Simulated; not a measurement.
Data:

SrHfN₂:
Space group Pna2₁ (No. 33); a = 6.386 Å, b = 7.894 Å, c = 5.752 Å, α = β = γ = 90.00°

```csv
atom,site,symmetry,x,y,z
Sr,4a,1,0.4171,0.1207,0.4767
Hf,4a,1,0.0648,0.1263,0.9954
N,4a,1,0.1193,0.6627,0.4287
N,4a,1,0.0455,0.0916,0.3452
```

This is the r²SCAN-relaxed structure.

**Question.** All from plane-wave PAW r²SCAN, unless another level is named. Predict the Bader charges.

**Answer.** Sr +1.48, Hf +2.26, N -1.89 to -1.85 e.

Space group Pna2_1. The start of the workflow was typed in or built on a structure type; neither database checked (COD, Materials Project) lists it. Whether it is the stable phase at ambient conditions was not checked. The cell was relaxed with r²SCAN under the symmetry of its start; its stability against distortions is not shown here. No spin polarisation was allowed. Scalar-relativistic: spin–orbit coupling is off unless named, which matters more the heavier the elements.

Potentials: the earlier of the program's two PAW sets. The files were generated under PBE; for other functionals the program regenerates the frozen cores, and for LDA and PBEsol the local potential too.
